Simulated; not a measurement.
Input file for the program:

Input:
```yaml
crystal:
  lattice:
    - [0.0, 2.83, 2.83]
    - [2.83, 0.0, 2.83]
    - [2.83, 2.83, 0.0]
  atoms:
    - { symbol: Ge, position: [0.5, 0.5, 0.5] }
    - { symbol: Ge, position: [0.75, 0.75, 0.75] }
kpoints:
  mp_grid: { grid: [7, 7, 7] }
hamiltonian:
  xc: r2scan
  dispersion: d4
  pseudopotentials: { kind: paw }
scf:
  occupations: { method: gaussian, width: 0.05 }
relax:
  f_tol: 0.02
  max_steps: 150
  cell: {}
output: { eigenvalues: true }
```

Output (shortened):

```
Pseudopotential: Ge, paw, valence charge 14
Functional definition: r2SCAN
Crystal: 2 atoms, lattice volume = 45.330 Å³
Basis set: ecut = 500 eV, 1139 PW (Γ), exchange–correlation on 120×120×120 points (64 copies of the dense FFT grid, shifted against one another)
Bands: 18, of which v1, the nominal top of the filled ones, is band 14 counted from 1 (13 counted from 0)
Symmetry: 48 space group operations
Space group: Fd-3m (ITA 227), of the structure as read, at distance tolerance 3.6e-5 Å
k-points: 20 of 343
SCF iter   1: F=—  HF=-8606.009614 eV  |F-HF|=—  |Δ(HF+E_count)|=         —  Δρ=6.58e-3  dr2=6.13e-3  dr2_τ=4.62e-3  ethr=1.77e-3  ⟨swp⟩=6.0  Hψ=1703  notcnv=0
preconditioner: auto → none
SCF iter   2: F=—  HF=-8606.019512 eV  |F-HF|=—  |Δ(HF+E_count)|=   9.90e-3  Δρ=1.49e-3  dr2=4.96e-4  dr2_τ=2.22e-5  ethr=2.19e-5  ⟨swp⟩=2.0  Hψ=880  notcnv=0
SCF iter   3: F=—  HF=-8606.019523 eV  |F-HF|=—  |Δ(HF+E_count)|=   1.06e-5  Δρ=1.05e-3  dr2=1.49e-4  dr2_τ=2.00e-6  ethr=1.77e-6  ⟨swp⟩=2.0  Hψ=575  notcnv=0
SCF iter   4: F=—  HF=-8606.019581 eV  |F-HF|=—  |Δ(HF+E_count)|=   5.81e-5  Δρ=4.64e-5  dr2=7.60e-7  dr2_τ=1.83e-8  ethr=5.32e-7  ⟨swp⟩=2.5  Hψ=529  notcnv=0
SCF iter   5: F=—  HF=-8606.019582 eV  |F-HF|=—  |Δ(HF+E_count)|=   8.88e-7  Δρ=6.12e-6  dr2=7.44e-9  dr2_τ=1.78e-10  ethr=2.72e-9  ⟨swp⟩=2.0  Hψ=640  notcnv=0
SCF iter   6: F=-8606.019582 eV  HF=-8606.019582 eV  |F-HF|=2.18e-11  |Δ(HF+E_count)|=   9.83e-9  Δρ=4.82e-7  dr2=3.01e-11  dr2_τ=3.76e-12  ethr=2.66e-11  ⟨swp⟩=2.0  Hψ=1089  notcnv=0
SCF 1 converged in 6 iterations: F = -8606.019582 eV  dr2 = 3.01e-11
relax step   1: F+E_penalty+E_count = -8606.01958179 eV  Δ(F+E_penalty+E_count) = +0.000e0 eV  max|allowed force component| = 6.939e-18 eV/Å  Δτ_max = 0.0000 Å  P = -0.222 GPa  Ω = 45.330 Å³  (6 SCF iters, dr2 threshold 1.00e-7 eV, accepted)
Crystal: 2 atoms, lattice volume = 45.211 Å³
iter 1 solved again at ethr=2.89e-8 eV; its pass at ethr=3.10e-3 eV (dr2=8.10e-6 eV) is discarded
SCF iter   1: F=—  HF=-8606.019657 eV  |F-HF|=—  |Δ(HF+E_count)|=         —  Δρ=9.65e-5  dr2=6.43e-6  dr2_τ=1.40e-5  ethr=2.89e-8  ⟨swp⟩=2.0  Hψ=1982  notcnv=0
preconditioner: auto → none
SCF iter   2: F=—  HF=-8606.019713 eV  |F-HF|=—  |Δ(HF+E_count)|=   5.60e-5  Δρ=6.43e-5  dr2=1.90e-6  dr2_τ=1.17e-8  ethr=2.30e-8  ⟨swp⟩=3.0  Hψ=640  notcnv=0
SCF iter   3: F=—  HF=-8606.019714 eV  |F-HF|=—  |Δ(HF+E_count)|=   7.14e-7  Δρ=2.21e-5  dr2=1.13e-7  dr2_τ=5.42e-9  ethr=4.42e-10  ⟨swp⟩=3.2  Hψ=1495  notcnv=0
SCF iter   4: F=-8606.019713 eV  HF=-8606.019713 eV  |F-HF|=1.60e-10  |Δ(HF+E_count)|=   1.93e-7  Δρ=4.83e-6  dr2=1.07e-8  dr2_τ=2.15e-10  ethr=4.04e-10  ⟨swp⟩=4.3  Hψ=1346  notcnv=0
SCF 2 converged in 4 iterations: F = -8606.019713 eV  dr2 = 1.07e-8
relax step   2: F+E_penalty+E_count = -8606.01971345 eV  Δ(F+E_penalty+E_count) = -1.317e-4 eV  max|allowed force component| = 3.932e-17 eV/Å  Δτ_max = 0.0000 Å  P = -0.028 GPa  Ω = 45.211 Å³  energy of the carried Pulay correction = +3.797e-5 eV  (4 SCF …
Crystal: 2 atoms, lattice volume = 45.211 Å³
iter 1 solved again at ethr=9.90e-8 eV; its pass at ethr=3.10e-3 eV (dr2=2.77e-5 eV) is discarded
SCF iter   1: F=—  HF=-8606.019676 eV  |F-HF|=—  |Δ(HF+E_count)|=         —  Δρ=5.68e-6  dr2=1.26e-8  dr2_τ=2.16e-9  ethr=9.90e-8  ⟨swp⟩=2.4  Hψ=2527  notcnv=0
preconditioner: auto → none
SCF iter   2: F=—  HF=-8606.019676 eV  |F-HF|=—  |Δ(HF+E_count)|=   6.57e-7  Δρ=2.29e-6  dr2=1.84e-9  dr2_τ=2.72e-11  ethr=4.51e-11  ⟨swp⟩=2.0  Hψ=640  notcnv=0
SCF iter   3: F=—  HF=-8606.019676 eV  |F-HF|=—  |Δ(HF+E_count)|=  3.17e-10  Δρ=7.34e-7  dr2=9.18e-11  dr2_τ=2.65e-12  ethr=6.58e-12  ⟨swp⟩=2.0  Hψ=640  notcnv=0
SCF iter   4: F=—  HF=-8606.019676 eV  |F-HF|=—  |Δ(HF+E_count)|=  7.28e-11  Δρ=4.08e-7  dr2=2.41e-11  dr2_τ=8.97e-13  ethr=1.00e-12  ⟨swp⟩=5.2  Hψ=1605  notcnv=0
SCF iter   5: F=-8606.019676 eV  HF=-8606.019676 eV  |F-HF|=0.00e0  |Δ(HF+E_count)|=  1.82e-12  Δρ=4.51e-8  dr2=5.71e-13  dr2_τ=3.97e-14  ethr=1.00e-12  ⟨swp⟩=5.0  Hψ=1499  notcnv=0
SCF 3 converged in 5 iterations: F = -8606.019676 eV  dr2 = 5.71e-13
relax step   3: F+E_penalty+E_count = -8606.01967561 eV  Δ(F+E_penalty+E_count) = +3.784e-5 eV  max|allowed force component| = 1.850e-17 eV/Å  Δτ_max = 0.0000 Å  P = -0.029 GPa  Ω = 45.211 Å³  stress off target by 2.89e-2 GPa  SCF on the basis re-selected at …
basis re-selected at this cell: Δ(F+E_penalty+E_count) = +3.784e-5 eV, ΔP =  0.000 GPa vs the last step
the relaxation is at rest under the 48 symmetry operations that the run kept from its start: a minimum is not shown …
SCF converged after 5 iterations
Stability not checked: this state was not tested for a lower state beside it, because too few of the mixer's solves of this state at the end of the SCF gave a …
Free energy (F): -8606.019676 eV
Harris-Foulkes:  -8606.019676 eV  (|F-HF|=0.00e0)
Internal energy: -8606.019676 eV  (E = F + TS)
E sigma→0 (E₀):  -8606.019676 eV
Fermi energy:    8.633669 eV
--- Per-component energies (eV) ---
  E_band       = -317.098972
  E_kinetic    = 222.301701
  E_local      = -4942.185653  (includes V_loc(G=0)·N_el)
  E_nonlocal   = 840.214040
  E_hartree    = 2171.290074
  E_xc         = -138.327874
  E_vxc        = -135.978539  (∫ρ·V_xc dr)
  E_paw        = -4068.451860  (= ΣΔE_a)
  E_vpaw       = -651.655277  (= ΣTr[D̂ρ^β])
  E_aug_tail   = 0.000040  (compensation charges beyond the density's cutoff)
  E_vtau       = 7.624630  (kinetic-family band-sum trace: ∫τ·v_τ [+ j·A + Jᵃ·Aᵃ] dr)
  E_ewald      = -2688.463961
  E_disp       = -0.224651  (pairwise vdW)
  E_core_change = -2.171532  (= ΣΔE_core)
  E_smearing   =  0.000000  (= −TS)
  E_closure    = 0.000000  (closes the sum)
  Σ components = -8606.019676   (vs F -8606.019676, Δ=0.00e0)
  [band-id]    e_kinetic+e_local+e_nonlocal+2·e_hartree+e_vxc+e_vpaw+e_augmentation_tail+e_vtau = -317.098909   (vs E_band -317.098972, Δ=6.27e-5)
--- Forces (eV/Å), atoms counted from 1 ---
  atom   1  Ge     0.00000000     0.00000000     0.00000000
  atom   2  Ge     0.00000000     0.00000000     0.00000000
  max |Σ_I F_I| component: 1.85e-17 eV/Å
--- Stress (GPa, compression-positive) ---
       -0.028929       0.000000       0.000000
        0.000000      -0.028929       0.000000
        0.000000       0.000000      -0.028929
  P = ⅓ Tr σ = -0.0289 GPa (-0.289 kbar)
--- Band table (eV; the first three rows and the last of 20) ---
  k-point 0: bands = ["-17.0170", "-17.0170", "-17.0170", "-16.9774", "-16.9774", "-16.7564", "-16.7564", "-16.7564", "-16.7372", "-16.7372", "-4.9096", "8.4012", "8.4012", "8.4012", "8.8602", "11.1273", "11.1273", "11.1273"]
  k-point 1: bands = ["-17.0273", "-17.0273", "-17.0136", "-16.9626", "-16.9626", "-16.7693", "-16.7693", "-16.7604", "-16.7267", "-16.7267", "-4.6487", "5.6995", "7.9655", "7.9655", "9.7160", "11.7107", "11.7107", "12.5102"]
  k-point 2: bands = ["-17.0382", "-17.0382", "-17.0059", "-16.9429", "-16.9429", "-16.7833", "-16.7833", "-16.7695", "-16.7166", "-16.7166", "-3.9031", "2.9215", "7.3290", "7.3290", "9.2424", "12.3716", "12.3716", "15.1952"]
  k-point 19: bands = ["-17.0703", "-17.0608", "-16.9426", "-16.8924", "-16.8768", "-16.8514", "-16.8482", "-16.8087", "-16.6904", "-16.6815", "-1.2958", "-0.1493", "3.9559", "5.0513", "11.3298", "13.7049", "14.1965", "14.3735"]
--- Relaxed structure (2 steps of the walk, 2 accepted, 1 SCFs on fresh bases) ---
  F+E_penalty+E_count = -8606.01967561 eV   max|allowed force component| = 1.850e-17 eV/Å   (the final SCF, on the basis selected at the relaxed cell)
  cell:  # Å, volume = 45.2109 Å³
    - [0.0, 2.8275113055797054, 2.8275113055797054]
    - [2.8275113055797054, 0.0, 2.8275113055797054]
    - [2.8275113055797054, 2.8275113055797054, 0.0]
  atoms:
    - { symbol: Ge, position: [0.5, 0.5, 0.5] }
    - { symbol: Ge, position: [0.75, 0.75, 0.75] }
```

Cost: very roughly 7 core-seconds on shared cores.

The cell was relaxed with r²SCAN+D4 under the symmetry of its start. Scalar-relativistic: spin–orbit coupling is off unless named, which matters more the heavier the elements.

Potentials: the later of the program's two PAW sets.

The program is a plane-wave DFT code.
